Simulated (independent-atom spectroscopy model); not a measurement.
# Hf₅Ge₃: microprobe k-ratios

Material: Hf₅Ge₃, density 12.216 g/cm³ (from a DFT-relaxed cell). Simulated microprobe data: single-scattering Monte Carlo (8000 tracks, Dirac elastic cross sections, Joy-Luo stopping), k-ratios against notional pure-element standards, absorption on the way out, no fluorescence or Coster-Kronig feeding. H to Be give no line.

Beam 15 keV at normal incidence, take-off angle 40°.

| line | mass share (%) | k-ratio | k / mass fraction | escaping fraction | mean depth (nm) |
| --- | --- | --- | --- | --- | --- |
| Hf Lα | 80.4 | 0.773 | 0.96 | 0.97 | 93 |
| Ge Lα | 19.6 | 0.178 | 0.91 | 0.57 | 160 |

Run: 0.60 s of CPU time on 1 thread of Intel(R) Xeon(R) Processor @ 2.60GHz (shared host), peak memory 0.87 GiB. The time includes the standards where they had not yet been cached.
